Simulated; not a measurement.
GeO2 in space group P3_221 (No. 154; Ge on 3a, O on 6c) at seven volumes, LDA (plane waves, PAW), shape and atoms relaxed at each. One row is withheld.

| V (Å³/atom) | P (GPa) | gap on the k-mesh (eV) |
|---|---|---|
| 11.754 | ? | ? |
| 12.141 | 2.69 | 3.52 |
| 12.529 | 1.26 | 3.51 |
| 12.916 | 0.00 | 3.50 |
| 13.304 | -1.10 | 3.47 |
| 13.691 | -2.04 | 3.43 |
| 14.079 | -2.86 | 3.39 |

**Question.** Fit the shown pressures and predict the withheld one.

**Answer.** P = (3/2)B₀(x^(7/2) − x^(5/2))[1 + (3/4)(B′ − 4)(x − 1)] with x = (V₀/V)^(2/3). Least squares on the six rows gives V₀ = 12.916 Å³/atom, B₀ = 38.9 GPa, B′ = 3.67. At V = 11.754, x = 1.0649 and P = 4.36 GPa. The run itself gave 4.39 GPa.

**Question.** Do the same for the gap.

**Answer.** A parabola in y = ln(V/V₀) gives E_g = 3.50 + (-0.7)y + (-6)y² eV; at y = -0.0943 that is 3.51 eV. The run gave 3.52 eV.

The LDA relaxation kept the symmetry of its start; phonons on a q-mesh show no instability. Spin–orbit coupling is left out wherever it is not named.

Potentials: the later of the program's two PAW sets.
